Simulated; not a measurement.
Problem. YB2 in space group P6/mmm (No. 191; Y on 1a, B on 2d) is relaxed with the unnamed program at the PBEsol level (PAW). What lattice parameters of the conventional cell result?

Solution. a = 3.274 Å, c = 3.821 Å.

Problem. Is it a metal or does it have a gap at this level?

Solution. No gap at this level.

The workflow started from an entry of the Crystallography Open Database (COD). Its standing as an ambient phase is unchecked. The PBEsol relaxation kept the symmetry of its start; its stability against distortions is not shown here. The run is not spin-polarised. Scalar-relativistic: spin–orbit coupling is off unless named, which matters more the heavier the elements.

Potentials: the later of the program's two PAW sets.
